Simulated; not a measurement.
With PBEsol (plane waves, PAW), AlBN2 in the chalcopyrite structure (I-42d) relaxes to a = 4.088 Å, c = 7.618 Å. Al has 4 nearest neighbours from 1.88 Å (tetrahedral); B has 4 nearest neighbours from 1.60 Å (tetrahedral). Its formation energy from the elements is -1.17 eV/atom, with no fitted shifts.

The Kohn–Sham gap is 2.69 eV (direct). The valence maximum lies at Γ and the conduction minimum at Γ. The screened hybrid HSE06 puts the gap at 4.07 eV. Electrons at the band edge weigh 0.35, 0.35, 0.42 mₑ (principal values). The hole mass is 0.39, 0.88, 0.88 mₑ (principal values).

The bulk modulus is 2680 kbar. The relaxed-ion elastic constants in GPa are C11 = 487, C12 = 158, C13 = 210, C33 = 334, C44 = 256, C66 = 216. The elastic constants imply a Debye temperature near 1190 K. Perturbation theory gives ε∞ = 4.84 (xx = yy), 4.93 (zz). Letting the ions move raises it to ε0 = 8.85 (xx = yy), 10.5 (zz). Born charges are Al +2.68, B +2.09, N -2.39 e. The phonon dispersion is stable (no imaginary branch). Without the LO–TO term the highest mode at Γ lies at 26.06 THz.

The start of the workflow was typed in or built on a structure type; neither database checked (COD, Materials Project) lists it. Whether it is the stable phase at ambient conditions was not checked. The cell was relaxed with PBEsol under the symmetry of its start. The volume moved by -19 % from the start of the relaxation. The references are the lowest solids computed at this level, not always the standard phases (solids in place of the gases).

Potentials: the later of the program's two PAW sets.
